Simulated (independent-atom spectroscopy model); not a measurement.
# Microprobe k-ratios of Rb₂O₃

Material: Rb₂O₃, density 3.521 g/cm³ (from a DFT-relaxed cell). k-ratios are calculated against notional pure-element standards by Monte Carlo with 8000 tracks; absorption is included, secondary fluorescence is not, and H to Be give no line. Absorption of lines under 1 keV comes from tables that are poor there, so their k-ratios are uncertain by tens of per cent; lines near an edge of the matrix are ill-defined too.

Beam 15 keV at normal incidence, take-off angle 40°.

| line | mass share (%) | k-ratio | k / mass fraction | escaping fraction | mean depth (nm) |
| --- | --- | --- | --- | --- | --- |
| Rb Lα | 78.1 | 0.713 | 0.91 | 0.78 | 500 |
| O Kα | 21.9 | 0.0668 | 0.30 | 0.17 | 550 |

Run: 0.67 s of CPU time on 1 thread of Intel(R) Xeon(R) Processor @ 2.60GHz (shared host), peak memory 0.87 GiB. The time includes the standards where they had not yet been cached.
